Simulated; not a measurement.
InS:
```
InS
1.0
    4.88301     0.00000     0.00000
    0.00000    10.56862     0.00000
    0.00000     0.00000     3.95933
In S
4 4
Cartesian
  1.84519   6.55319   1.97967
  3.03782   4.01543   1.97967
  4.28670   9.29973   0.00000
  0.59631   1.26888   0.00000
  2.74225   8.90502   1.97967
  2.14076   1.66360   1.97967
  0.30075   6.94791   0.00000
  4.58226   3.62071   0.00000
```

Relaxed with HSE06 without a dispersion correction, which stretched the a axis from 4.38 Å at the start of this step to 4.88 Å; the levels belong to this expanded cell, not to the measured one. Special points in fractions of this cell's reciprocal vectors: Γ (0.000, 0.000, 0.000); X (0.500, 0.000, 0.000); S (0.500, 0.500, 0.000); Y (0.000, 0.500, 0.000); Z (0.000, 0.000, 0.500); U (0.500, 0.000, 0.500); R (0.500, 0.500, 0.500); T (0.000, 0.500, 0.500).

List the band energies nearest the valence-band maximum at these points for HSE06 in a plane-wave PAW code.

In eV from the valence-band maximum; about four levels below and three above (degenerate sets whole), none deeper than 8.9 eV; points with the same levels are listed once.

| k | below | above |
|---|---|---|
| Γ | -1.35 -0.95 -0.78 -0.20 | 2.61 3.70 4.23 |
| X | -0.76 -0.76 -0.42 -0.42 | 3.05 3.05 4.39 4.39 |
| S | -1.22 -1.22 -0.37 -0.37 | 3.13 3.13 4.15 4.15 |
| Y | -1.12 -1.12 -0.39 -0.39 | 2.82 2.82 4.41 4.41 |
| Z | -1.12 -1.12 -1.01 -1.01 | 3.17 3.17 3.89 3.89 |
| U | -2.00 -2.00 -1.14 -1.14 | 3.60 3.60 4.91 4.91 |
| R | -2.25 -2.25 -0.46 -0.46 | 3.10 3.10 4.68 4.68 |
| T | -1.28 -1.28 -0.74 -0.74 | 3.29 3.29 3.92 3.92 |

Space group Pnnm. The first step of the workflow began from a Materials Project structure, measured or hypothetical; the Crystallography Open Database files this formula in space group No. 58, but the cells were not matched. Its standing as an ambient phase is unchecked. The HSE06 relaxation kept the symmetry of its start; its stability against distortions is not shown here. The hybrid was solved on a coarse mesh, the path and, where they were found, the r²SCAN edge points; its band edges are the extreme levels among these. Scalar-relativistic: spin–orbit coupling is off unless named, which matters more the heavier the elements.

Potentials: the later of the program's two PAW sets.
